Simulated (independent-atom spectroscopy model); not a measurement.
## X-ray reflectivity of CuO / SiC / WSe₂ / GaN

Simulated: specular X-ray reflectivity by Parratt recursion with Névot-Croce roughness and Henke factors; no beam divergence or background; θ is the grazing angle of incidence, not 2θ. Photon energy 10000 eV; layers from the top.

```csv
layer,density (g/cm³),thickness (nm),roughness of its top (nm)
CuO,6.05,15.6,0.54
SiC,2.91,4.42,0.42
WSe₂,8.78,19,1
GaN,6.15,substrate,0.25
```

```
θ (°)  log₁₀ R
 0.07    -0.02
 0.09    -0.03
 0.11    -0.04
 0.13    -0.04
 0.15    -0.05
 0.17    -0.06
 0.19    -0.08
 0.21    -0.10
 0.23    -0.13
 0.25    -0.20
 0.27    -0.51
 0.29    -0.42
 0.31    -0.38
 0.33    -0.82
 0.35    -1.81
 0.37    -2.79
 0.39    -1.69
 0.41    -1.21
 0.43    -1.20
 0.45    -1.44
 0.47    -1.79
 0.49    -2.07
 0.51    -2.61
 0.53    -3.82
 0.55    -2.35
 0.57    -2.07
 0.59    -2.13
 0.61    -2.34
 0.63    -2.44
 0.65    -2.47
 0.67    -2.74
 0.69    -3.50
 0.71    -3.47
 0.73    -2.99
 0.75    -3.02
 0.77    -3.35
 0.79    -3.33
 0.81    -3.06
 0.83    -3.05
 0.85    -3.31
 0.87    -3.50
 0.89    -3.30
 0.91    -3.24
 0.93    -3.51
 0.95    -4.35
 0.97    -4.33
 0.99    -3.80
 1.01    -3.81
 1.03    -3.93
 1.05    -3.67
```

The reflectivity stays below one half from 0.27° on. Away from its ends the grid shows 8 minima deeper than 0.02 in log₁₀ R, and log₁₀ R is -3.7 at 1.05°.
